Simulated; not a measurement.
Bi2SO2:
```
Bi2SO2
1.0
    3.94070     0.00000     0.00000
   -1.97035     3.41275     0.00000
    0.00000     0.00000     6.76172
Bi S O
2 1 2
Direct
  0.66667   0.33333   0.77695
  0.33333   0.66667   0.22305
  0.00000   0.00000   0.50000
  0.66667   0.33333   0.12193
  0.33333   0.66667   0.87807
```

Relaxed with PBEsol. Special points in fractions of this cell's reciprocal vectors: Γ (0.000, 0.000, 0.000); M (0.500, 0.000, 0.000); K (0.333, 0.333, 0.000); A (0.000, 0.000, 0.500); L (0.500, 0.000, 0.500); H (0.333, 0.333, 0.500).

**Question.** List the band energies nearest the valence-band maximum at these points for the unnamed program at the PBEsol level (PAW).

**Answer.** In eV from the valence-band maximum; about four levels below and three above (degenerate sets whole), none deeper than 8.9 eV; points with the same levels are listed once.

```tsv
k	below	above
Γ	-2.06 -0.93 -0.93 0.00	2.68 3.75 3.75
M	-2.56 -1.54 -1.19 -0.01	2.91 4.01 4.07
K	-1.77 -1.77 -1.07 -0.50 -0.50	2.92 2.92 3.91
A	-0.91 -0.87 -0.87 -0.07	2.20 2.81 2.81
L	-1.36 -1.23 -1.02 -0.60	1.63 4.29 4.55
H	-3.03 -3.03 -1.59 -0.62 -0.62	3.85 3.97 3.97
```

Space group P-3m1. The start of the workflow was typed in or built on a structure type; neither database checked (COD, Materials Project) lists it. Its standing as an ambient phase is unchecked. The PBEsol relaxation kept the symmetry of its start; its stability against distortions is not shown here. The volume moved by 33 % from the start of the relaxation. Scalar-relativistic: spin–orbit coupling is off unless named, which matters more the heavier the elements.

Potentials: the earlier of the program's two PAW sets. The files were generated under PBE; for other functionals the program regenerates the frozen cores, and for LDA and PBEsol the local potential too.
